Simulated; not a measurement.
BiTe: computed property card

BiTe:
```cif
data_Bi4Te4
_chemical_formula_sum 'Bi4 Te4'
_space_group_name_H-M_alt 'Fm-3m'
_space_group_IT_number 225
_space_group_name_Hall '-F 4 2 3'
_cell_length_a 6.50042
_cell_length_b 6.50042
_cell_length_c 6.50042
_cell_angle_alpha 90.000
_cell_angle_beta 90.000
_cell_angle_gamma 90.000
loop_
_atom_site_label
_atom_site_type_symbol
_atom_site_symmetry_multiplicity
_atom_site_Wyckoff_symbol
_atom_site_fract_x
_atom_site_fract_y
_atom_site_fract_z
_atom_site_occupancy
Bi1 Bi 4 a 0.00000 0.00000 0.00000 1
Te1 Te 4 b 0.50000 0.50000 0.50000 1
```
(The calculation used a cell of 2 atoms; values per cell refer to that cell.)

Space group Fm-3m (No. 225), rock salt; conventional cell a = 6.5004 Å, b = 6.5004 Å, c = 6.5004 Å, α = 90.00°, β = 90.00°, γ = 90.00°.

Method: DFT-PBE with PAW potentials. Structure relaxed to zero pressure with the same functional. Other levels are named where they apply.

### Cell and energy

```yaml
volume_per_atom: 34.33 Å³
density: 8.14 g/cm³
Formation energy from the elements (no fitted shifts): -6.8 kJ/mol of atoms
```

### Electronic structure

```yaml
electronic_character: metallic (no gap)
Density of states at the Fermi level: 0.82 states/eV per atom (mean over ±0.08 eV)
```

### Mechanics

```yaml
Bulk modulus (Birch–Murnaghan fit): 47.1 GPa
Pressure derivative B′: 4.8
```

The workflow started from an entry of the Crystallography Open Database (COD), which files this formula under 2 space groups. Whether it is the stable phase at ambient conditions was not checked. The cell was relaxed with PBE under the symmetry of its start; whether a distortion lowers the energy is not shown. With an odd number of electrons in the cell and no spin polarisation, the count alone makes it a metal. The references are the lowest solids computed at this level, not always the standard phases. Scalar-relativistic: spin–orbit coupling is off unless named, which matters more the heavier the elements.

Potentials: the later of the program's two PAW sets.
